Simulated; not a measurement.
Calculated ²⁰⁹Bi NMR of the central transition for BiTe at a changed volume

Cell: an entry of the Crystallography Open Database (COD), relaxed with PBE at fixed cell and then changed (volume scaled by 0.96, ions relaxed).

Space group P-3m1 (No. 164); a = 4.3622, c = 23.7250 Å, γ = 120.00°.

```
site  Wyckoff  site symmetry       x       y       z
 Bi1       2c            3m.  0.0000  0.0000  0.1239
 Bi3       2d            3m.  0.3333  0.6667  0.2922
 Bi5       2d            3m.  0.6667  0.3333  0.4642
 Te7       2d            3m.  0.3333  0.6667  0.0512
 Te9       2d            3m.  0.6667  0.3333  0.2085
Te11       2c            3m.  0.0000  0.0000  0.3657
```

One atom of each set is listed.

The numbers come from a DFT calculation (PBE, plane waves and PAW, scalar-relativistic, 420 eV cutoff, Γ-centred 11×11×2 k-points, Fermi–Dirac smearing 0.05 eV).

²⁰⁹Bi has I = 9/2 and Q = -516.0 mb (Pyykkö 2018); at 9.4 T its Larmor frequency is ν₀ = 65.4 MHz (from the bare nuclear moment; shielding lowers the observed one by a per cent or two). Only the quadrupole interaction is simulated: positions count from each site's isotropic chemical shift, and shift anisotropy, dipolar and J coupling are left out.

Q: What does the ²⁰⁹Bi spectrum (static powder) show for each site?

A: 

```csv
site,first shell,C_Q (MHz),η,P_Q (MHz),δ_QIS (ppm),breadth (kHz)
Bi1,6 Te at 3.05–3.22 Å,-21.8,0.00,21.8,-154,52.4
Bi3,6 Te at 3.06–3.21 Å,-45.5,0.00,45.5,-671,229
Bi5,"3 Bi at 3.04 Å, 3 Te at 3.43 Å",-93.6,0.00,93.6,-2840,968
```

δ_QIS = −(ν_Q²/30ν₀²)[I(I+1) − 3/4](1 + η²/3) × 10⁶ ppm with ν_Q = 3|C_Q|/[2I(2I−1)]; it falls as 1/B₀² in ppm, and the breadth as 1/B₀ in kHz.

An axis of threefold or higher order runs through Bi1, Bi3 and Bi5, so V_zz lies along it and η is zero.

Spin–orbit coupling is left out, which by the program's warning shifts gradients at and beside heavy atoms such as Bi by some per cent, and by up to a factor of two. Newer work puts Q(²⁰⁹Bi) near −420 mb, which would lower these couplings by about a fifth. With a gap of 0.20 eV under a smearing of 0.05 eV the band edges are partly filled, so small gradients can hang on the smearing and the k-mesh.

Cost: the run behind this (12 atoms in its input) needed 69 s (wall time) on 4 threads of Intel Xeon Platinum 8259CL (Skylake/Cascade Lake), with a peak memory of 2 GiB. Command: `dft run input.yaml --threads 4 --pin off --max-ram 8192MiB --backend cpu --events-out ev --progress --plain --runs-dir out`. The host was shared with other jobs. The program was a development build.
